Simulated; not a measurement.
A starting guess for ZrS2:

```
CELL_PARAMETERS angstrom
      3.62499     0.00000     0.00000
     -1.81250     3.13933     0.00000
      0.00000     0.00000     5.84786
ATOMIC_POSITIONS crystal
  Zr 0.00000 0.00000 0.00000
  S  0.33333 0.66667 0.25200
  S  0.66667 0.33333 0.74800
```

Question: What pressure and largest force component does plane-wave PAW r²SCAN+D4 find here?

Answer: 1.4 GPa and 0.17 eV/Å.

Question: Cell and atoms are relaxed under the start's symmetry. What changes?

Answer: The volume grows by 4.6 % and the energy changes by -7 meV/atom; space group P-3m1. Structure at the end of this first relaxation, on a coarse k-mesh:
```
CELL_PARAMETERS angstrom
      3.68064     0.00000     0.00000
     -1.84032     3.18752     0.00000
      0.00000     0.00000     5.93069
ATOMIC_POSITIONS crystal
  Zr 0.00000 0.00000 0.00000
  S  0.33333 0.66667 0.24246
  S  0.66667 0.33333 0.75754
```

The cell was relaxed with r²SCAN+D4 under the symmetry of its start. The run is not spin-polarised.

Potentials: the later of the program's two PAW sets.
